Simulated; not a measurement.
### Question
Each is relaxed and computed with DFT-r²SCAN with PAW potentials. Which is the only one with a gap?
A. Hf2Si, I4/mcm (Hf on 8h, Si on 4a)
B. Hf2Ge, I4/mcm (Hf on 8h, Ge on 4a)
C. Hf3Si2, P4/mbm (Hf on 4h, Hf on 2a, Si on 4g)
D. HfO2, P2_1/c (Hf on 4e, O on 4e, O on 4e)

### Answer
D, HfO2, P2_1/c (Hf on 4e, O on 4e, O on 4e). HfO2: gap 4.60 eV (indirect); Hf3Si2: metal; Hf2Si: metal; Hf2Ge: metal. Standing as an ambient phase not checked: Hf3Si2, P4/mbm (Hf on 4h, Hf on 2a, Si on 4g); Hf2Si, I4/mcm (Hf on 8h, Si on 4a); Hf2Ge, I4/mcm (Hf on 8h, Ge on 4a). All cells were relaxed under the symmetry of their starts (and spin orders); stability against distortions was not tested throughout. Rows with no word on spin ran without spin polarisation. Spin–orbit coupling is left out wherever it is not named.

Potentials: the earlier of the program's two PAW sets. The files were generated under PBE; for other functionals the program regenerates the frozen cores, and for LDA and PBEsol the local potential too.
